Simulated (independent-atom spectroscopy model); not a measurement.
Calculated thin-foil intensities (RBEB ionisation, xraylib yields and rates) for an ideal detector. Only a fixed set of main lines is modelled (Kα, Kβ; from Sc Lℓ, Lη, Lα, Lβ1-4,6,15, Lγ1-3; from Gd Mα and Mβ, which are rough), and Siegbahn partners within 80 eV are merged at their weighted mean. Lines under 0.5 % are left out. Conditions: 200 keV beam, spectrum up to 20 keV.

Question: Every element of the compound shows at least one peak. Which elements are present, and in what ratio?

```csv
energy (keV),relative intensity
2.634,3.7
2.806,1.1
2.984,100.0
3.151,38.0
3.188,1.3
3.223,9.4
3.256,0.71
3.348,9.1
3.520,3.6
3.604,34.6
3.747,1.7
3.844,15.1
3.915,5.8
4.101,4.4
4.349,1.9
4.600,1.2
```

In this model the signal per atom, relative to the largest, is 0.963 for the peak at 2.984, 1.00 for the peak at 3.604.

Answer: Ag₃Sb. Assignments: 2.634 Ag Lℓ, 2.806 Ag Lη, 2.984 Ag Lα1,2, 3.151 Ag Lβ1, 3.188 Sb Lℓ, 3.223 Ag Lβ3,4, 3.256 Ag Lβ6, 3.348 Ag Lβ2,15, 3.520 Ag Lγ1, 3.604 Sb Lα1,2, 3.747 Ag Lγ2,3, 3.844 Sb Lβ1, 3.915 Sb Lβ3,4, 4.101 Sb Lβ2,15, 4.349 Sb Lγ1, 4.600 Sb Lγ2,3. Intensity over signal per atom gives Ag 100.0/0.963 ≈ 100, Sb 34.6/1.00 ≈ 35, in the ratio 3 : 1.
